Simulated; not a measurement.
Be (bcc, W type)

```
Be
1.0
   -2.46144     2.46144     2.46144
    1.23072    -1.23072     1.23072
    1.23072     1.23072    -1.23072
Be
2
Direct
  0.00000   0.00000   0.00000
  0.50000   0.00000   0.00000
```

A phonon eigenvector at N = (0.5, 0.0, 0.0) is frozen into this cell: atom i moves by Q times the vector below, so Q is the largest atomic displacement, in Å. The cell is held. (q is in reciprocal vectors of the primitive cell; the cell shown is doubled to hold the pattern.)

| atom | x | y | z |
|---|---|---|---|
| Be1 | 0.000 | 0.707 | -0.707 |
| Be2 | 0.000 | -0.707 | 0.707 |

Computed with LDA (plane waves to 420 eV, PAW, scalar-relativistic). k mesh 13×26×26 (Γ-centred), Fermi-Dirac smearing 0.05 eV. The energy includes the smearing's −TS. With partly filled bands, energies and forces of such displacements shift with the k mesh and the smearing. Be was relaxed with its symmetry unable to fall. This structure of Be comes from the Materials Project and wasn't matched to a measured cell, so whether it has been observed is unchecked; the measured ambient cells at hand have space group No. 194. The zero of ΔE is the undisplaced structure. The last digit holds for this mesh only.

```json
[
 {"Q (Å)": "-0.275", "ΔE (meV/cell)": "55.58"},
 {"Q (Å)": "-0.229", "ΔE (meV/cell)": "16.35"},
 {"Q (Å)": "-0.183", "ΔE (meV/cell)": "0.90"},
 {"Q (Å)": "-0.138", "ΔE (meV/cell)": "-1.49"},
 {"Q (Å)": "-0.092", "ΔE (meV/cell)": "-0.91"},
 {"Q (Å)": "-0.046", "ΔE (meV/cell)": "-0.40"},
 {"Q (Å)": "0.000", "ΔE (meV/cell)": "0.00"},
 {"Q (Å)": "0.046", "ΔE (meV/cell)": "-0.40"},
 {"Q (Å)": "0.092", "ΔE (meV/cell)": "-0.91"},
 {"Q (Å)": "0.138", "ΔE (meV/cell)": "-1.49"},
 {"Q (Å)": "0.183", "ΔE (meV/cell)": "0.90"},
 {"Q (Å)": "0.229", "ΔE (meV/cell)": "16.35"},
 {"Q (Å)": "0.275", "ΔE (meV/cell)": "55.58"}
]
```

Problem. Is this a single well or a double well?

Solution. A double well on this mesh: the undisplaced structure is a maximum between two minima. They are so shallow that another k mesh or smearing could change their depth or remove them.

Problem. By a smooth curve through the points, how far does the most displaced atom move to reach the deepest minimum?

Solution. 0.140 Å from zero.

Problem. By a smooth curve, how deep is the well, measured from the undisplaced structure?

Solution. About 1.49 meV/cell, since the point at 0.138 Å lies almost at the minimum; cell held fixed.

(For displaced atoms, the force is minus the slope of the energy, and its curvature is a force constant, which sets phonon frequencies.)
